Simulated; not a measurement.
Phonons of a relaxed structure of Pb by density-functional perturbation theory (low response-accuracy setting, no LO–TO term) at Γ and zone-boundary points with q components 0 or ½ of the primitive reciprocal vectors. Computed with PBEsol (plane waves to 420 eV, PAW, scalar-relativistic). Γ-centred k-mesh 16×16×16, Fermi–Dirac smearing 0.05 eV. The values are rounded to 5 cm⁻¹; in metals and narrow-gap cells they move by 10 % and more with mesh and smearing.

```xyz
1
Lattice="0.0000 2.4655 2.4655 2.4655 0.0000 2.4655 2.4655 2.4655 0.0000" Properties=species:S:1:pos:R:3 pbc="T T T"
Pb     0.0000     0.0000     0.0000
```

Space group Fm-3m (No. 225), fcc (Cu type).

```tsv
q	wavenumbers (cm⁻¹; i marks imaginary)
Γ	0 (×3)
L (½, 0, 0)	35 (×2), 80
X (½, ½, 0)	40 (×2), 70
```

Q: What do these wavenumbers say about the structure?

A: No instability shows at these points (nothing beyond 15i cm⁻¹, the threshold used here). Other wavevectors were not sampled, so this does not prove stability.

No spin polarisation in the result.
